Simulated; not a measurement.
### Question
ZrH2 in space group I4/mmm (No. 139; Zr on 2a, H on 4d) is relaxed with r²SCAN (plane waves, PAW). What lattice parameters of the conventional cell result?

### Answer
a = 3.522 Å, c = 4.430 Å.

### Question
Is it a metal or does it have a gap at this level?

### Answer
No gap at this level.

The workflow started from a Materials Project entry (that database holds measured and hypothetical structures alike); the Crystallography Open Database files this formula in space group No. 139, but the cells were not matched. Its standing as an ambient phase is unchecked. The r²SCAN relaxation kept the symmetry of its start; whether a distortion lowers the energy is not shown. No spin polarisation was allowed. Scalar-relativistic: spin–orbit coupling is off unless named, which matters more the heavier the elements.

Potentials: the later of the program's two PAW sets.
